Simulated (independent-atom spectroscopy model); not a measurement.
**GaFeGe: ion backscattering**

Material: GaFeGe, density 7.464 g/cm³ (from a DFT-relaxed cell). Calculated for a thin film: kinematic factor at the mean atomic weight, Rutherford cross section in the laboratory frame with L'Ecuyer screening, area = atoms × cross section. Energy loss, isotope splitting and nuclear resonances are left out, resolution is ideal, and atoms about as light as the ion give no peak.

Conditions: 1.5 MeV ⁴He ions, scattering angle 150°.

```csv
energy (keV),assignment,relative intensity,kinematic factor,cross section (b/sr)
1147,Fe,65.9,0.7649,1.76
1210,Ga,93.8,0.8069,2.51
1221,Ge,100.0,0.8139,2.68
```
